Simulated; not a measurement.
Consider the following.

Starting cell, TiPbO3 (cubic perovskite):

```xyz
5
Lattice="3.9192 0.0000 0.0000 0.0000 3.9192 0.0000 0.0000 0.0000 3.9192" Properties=species:S:1:pos:R:3 pbc="T T T"
Pb     0.0000     0.0000     0.0000
Ti     1.9596     1.9596     1.9596
O      0.0000     1.9596     1.9596
O      1.9596     1.9596     0.0000
O      1.9596     0.0000     1.9596
```

In this cell atom 5 (O, nearest neighbour Ti at 1.960 Å; its periodic images, 3.9 Å or more away, move with it) is moved by u·(1.000, 0.000, 0.000) + v·(0.000, 0.000, 1.000); the rest is frozen.

These are PBEsol (plane waves to 420 eV, PAW, scalar-relativistic) values and carry that method's errors. k mesh 7×7×7 (Γ-centred), Fermi-Dirac smearing 0.05 eV. The energy includes the smearing's −TS. Spin-orbit coupling is left out, though Pb is heavy. This is a high-temperature form of TiPbO3. TiPbO3 is run without spin polarisation. TiPbO3 was relaxed with its symmetry unable to fall. The zero of ΔE is the undisplaced structure. Axes are in Å.

The scan covers u from -0.490 to 0.490 Å in 7 points and v from -0.490 to 0.490 Å in 7 points.

Question: Is the undisplaced position a minimum, a maximum or a saddle of this map?

Answer: A minimum.

Question: What are the two principal curvatures of the energy at the centre?

Answer: 3.2 eV/Å², isotropic.

(A displaced cell: forces are minus the slopes of the energy, force constants its curvatures, and phonons follow from these.)
